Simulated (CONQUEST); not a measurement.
Worked example: self-consistent single point of CdS (F-43m, 8 atoms in the cell; from Materials Project mp-2469, changed as shown) in CONQUEST.

Computed with PBE, numerical atomic orbitals double-zeta with polarisation (the shipped basis), PseudoDojo norm-conserving potentials made for PBE in CONQUEST.

The change in words: lattice scaled by 0.98. Reference geometry (F-43m):
```yaml
crystal:
  lattice:
    - [5.88591, 0.00000, 0.00000]
    - [0.00000, 5.88591, 0.00000]
    - [0.00000, 0.00000, 5.88591]
  atoms:
    - { symbol: Cd, position: [0.00000, 0.00000, 0.00000] }
    - { symbol: Cd, position: [0.00000, 0.50000, 0.50000] }
    - { symbol: Cd, position: [0.50000, 0.00000, 0.50000] }
    - { symbol: Cd, position: [0.50000, 0.50000, 0.00000] }
    - { symbol: S, position: [0.25000, 0.25000, 0.75000] }
    - { symbol: S, position: [0.25000, 0.75000, 0.25000] }
    - { symbol: S, position: [0.75000, 0.25000, 0.25000] }
    - { symbol: S, position: [0.75000, 0.75000, 0.75000] }
```

Reference input (self-consistent single point, DFT, PBE, numerical atomic orbitals double-zeta with polarisation (the shipped basis), PseudoDojo norm-conserving potentials made for PBE): basis = DZP; Diag.MPMeshX, Y, Z = 6 6 6; potentials = PseudoDojo norm-conserving PBE; Grid.GridCutoff = 140 Ha; DM.SolutionMethod = diagon; Diag.kT = 0.001837 Ha; Diag.GammaCentred = true; minE.SCTolerance = 1.0e-06; SC.MaxIters = 100; SC.LinearMixingFactor = 0.3; SC.KerkerPreCondition = true; SC.KerkerFactor = 0.1 1/bohr. This run's input differs from it in these lines:

```diff
@@ -32,14 +32,14 @@
 # file: input.coords
-    11.122757894      0.000000000      0.000000000
-     0.000000000     11.122757894      0.000000000
-     0.000000000      0.000000000     11.122757894
+    10.900303114      0.000000000      0.000000000
+     0.000000000     10.900303114      0.000000000
+     0.000000000      0.000000000     10.900303114
 8
     0.000000000     0.000000000     0.000000000  1 T T T
-    0.000000000     5.561378947     5.561378947  1 T T T
-    5.561378947     0.000000000     5.561378947  1 T T T
-    5.561378947     5.561378947     0.000000000  1 T T T
-    2.780689474     2.780689474     8.342068421  2 T T T
-    2.780689474     8.342068421     2.780689474  2 T T T
-    8.342068421     2.780689474     2.780689474  2 T T T
-    8.342068421     8.342068421     8.342068421  2 T T T
+    0.000000000     5.450151557     5.450151557  1 T T T
+    5.450151557     0.000000000     5.450151557  1 T T T
+    5.450151557     5.450151557     0.000000000  1 T T T
+    2.725075779     2.725075779     8.175227336  2 T T T
+    2.725075779     8.175227336     2.725075779  2 T T T
+    8.175227336     2.725075779     2.725075779  2 T T T
+    8.175227336     8.175227336     8.175227336  2 T T T
```

Log, with long lists cut:

```
    PulayMixSC: Starting Pulay mixing, A_up =  0.300 A_dn =  0.300
    PulayMixSC: Spin non-polarised calculation.
    PulayMixSC: with Kerker preconditioning, q0 =  0.100
          Harris-Foulkes Energy            :      -745.667323892730792 Ha
    PulayMixSC: Pulay iteration     1 residual:              0.14275E-02
          Harris-Foulkes Energy            :      -745.611247920442111 Ha
    PulayMixSC: Pulay iteration     2 residual:              0.77170E-03
          Harris-Foulkes Energy            :      -745.594944672578890 Ha
    PulayMixSC: Pulay iteration     3 residual:              0.35398E-03
          Harris-Foulkes Energy            :      -745.594523837198267 Ha
    PulayMixSC: Pulay iteration     4 residual:              0.37534E-04
          Harris-Foulkes Energy            :      -745.594528251016754 Ha
    PulayMixSC: Pulay iteration     5 residual:              0.13571E-04
          Harris-Foulkes Energy            :      -745.594537115716776 Ha
    PulayMixSC: Pulay iteration     6 residual:              0.50493E-05
          Harris-Foulkes Energy            :      -745.594537436833889 Ha
    PulayMixSC: Pulay iteration     7 residual:              0.75064E-06
    PulayMixSC: Reached SCF tolerance of  0.75064E-06 after      7 iterations
      | Number of electrons      =       104.000098
      |* Harris-Foulkes energy   =      -745.594537436833889 Ha
      |* DFT total energy        =      -745.594537488869946 Ha

    force: Forces on atoms (Ha/a0)
    force:  Atom   X              Y              Z
    force:     1   0.0000000000   0.0000000000   0.0000000000
    force:     2   0.0000000000   0.0000000000   0.0000000000
    force:     3   0.0000000000   0.0000000000   0.0000000000
    force:     4   0.0000000000   0.0000000000   0.0000000000
    force:     5  -0.0000000002  -0.0000000002  -0.0000000003
    force:     6  -0.0000000002  -0.0000000002  -0.0000000003
    force:     7  -0.0000000002  -0.0000000002  -0.0000000003
    force:     8  -0.0000000002  -0.0000000002  -0.0000000003

   [... lines left out ...]
    force: Maximum force :        0.00000000(Ha/a0) on atom         7 in z direction
   [... lines left out ...]
    force: Force Residual:        0.00000000 Ha/a0
    force: Total stress:         -6.19370354    -0.00000001    -0.00000001 GPa
                            -0.00000000    -6.19370354    -0.00000001
                            -0.00000001    -0.00000001    -6.19370354
    force: Average pressure:      6.19370354 GPa

    get_E_and_F: Change in energy during last step of electronic optimisation: -0.32112E-06
```

The run converged in 7 iterations. CONQUEST prints the stress tensor with tension positive. Against the reference run the free energy goes up by 37.4 meV/atom, the pressure goes from 1.91 to 6.19 GPa and the gap on the mesh goes from 1.241 to 1.411 eV.

The program uses no crystal symmetry, so grid and mesh can part values that symmetry would make equal. The atom-centred basis is finite, which shifts total energies, pressures and gaps against plane waves. The structure comes from a collection of computed structures, made at another level of theory; the collection holds predicted forms beside known ones.

Cost on one core: very roughly 90 core-seconds.
